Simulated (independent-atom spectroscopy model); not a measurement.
**Mg₂Pd: ion backscattering**

Material: Mg₂Pd, density 4.743 g/cm³ (from a DFT-relaxed cell). Simulated ion backscattering from a thin film (Rutherford cross sections with L'Ecuyer screening, mean atomic weights, no energy loss or resonances); ideal resolution, and atoms about as light as the ion give no peak.

Conditions: 0.2 MeV ¹H ions, scattering angle 160°.

```
energy (keV)  assignment  relative intensity  kinematic factor  cross section (b/sr)
       170.3          Mg                14.0            0.8514                  4.91
       192.8          Pd               100.0            0.9639                  69.9
```

Question: How do the shares of the listed intensity compare with the atomic fractions?

Answer: Pd: 87.7 % of the intensity, 33.3 % of the atoms; Mg: 12.3 % of the intensity, 66.7 % of the atoms. The Rutherford cross section grows roughly as Z².
